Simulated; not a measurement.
CdS:
```
CdS
1.0
    0.00000     2.74738     2.74738
    2.74738     0.00000     2.74738
    2.74738     2.74738     0.00000
Cd S
1 1
Direct
  0.00000   0.00000   0.00000
  0.50000   0.50000   0.50000
```

Cartesian axes are those of the cell as given.

Task: Give the high-frequency dielectric tensor and the Born effective charge tensors of the independent atoms from DFPT, PBE (plane waves, PAW).

Result: 
ε∞:
```
9.15  0.00  0.00
0.00  9.15  0.00
0.00  0.00  9.15
```
Z* of atom 1 (Cd), rows: field, columns: displacement, in e:
```
2.99  0.00  0.00
0.00  2.99  0.00
0.00  0.00  2.99
```
Z* of atom 2 (S), rows: field, columns: displacement, in e:
```
-2.99   0.00   0.00
 0.00  -2.99   0.00
 0.00   0.00  -2.99
```

Static charges for comparison (Bader): Cd1 +0.93, S2 -0.93 e. Born charges measure polarisation by displacement and can exceed these by far.

Space group Fm-3m (rock salt). This is a known high-pressure phase of the composition, computed here at zero pressure and temperature. Symmetry was held in the PBE relaxation. At this level the phase is dynamically unstable (imaginary phonons). Spin–orbit coupling is left out wherever it is not named.

Potentials: the later of the program's two PAW sets.
